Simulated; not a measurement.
MnSb: reading a single point

```
Mn Sb
1.0
     0.00000    2.84576    2.84576
     2.84576    0.00000    2.84576
     2.84576    2.84576    0.00000
Mn Sb
1 1
Cartesian
  0.0000 0.0000 0.0000
  2.8458 2.8458 2.8458
```

The numbers come from plane-wave PAW DFT: r2SCAN, no spin polarisation, 500 eV, 10×10×10 Γ-centred k points, fermi-dirac occupations (width 0.0341 eV). Nothing was relaxed.

**Electronic structure.** It is a metal, with about 7.9 states/eV a cell as the mean within 0.25 eV of the Fermi level, mostly Mn d (94 %).
**Formation energy.** 1.33 eV an atom against the elements' usual phases (free molecules for gases, crystals otherwise, with no correction for O₂ or N₂), so at this geometry it isn't bound against them. Relaxing would lower it.
**Stress.** The pressure is -17.4 GPa (compression positive), so with the atoms held at these fractions the cell would first shrink.
**Charges.** Bader charges in e: Mn +0.50, Sb -0.50. In the mean Mn gives up most and Sb takes most.
**Contacts.** Mn–Sb at 2.85 Å: least valence density 0.25 e/Å³ and ELF 0.35 there. These are pseudo-fields; inside the PAW spheres they differ from the all-electron ones.

Origin: a known structure type with other elements, at an estimated volume, so it need not be a known compound. Caveats: no spin polarisation, so a magnetic state may lie lower; atoms or cell far from equilibrium.

The run behind this (2 atoms in its input) needed 20 s on one thread (processor not recorded). The program was a development build.
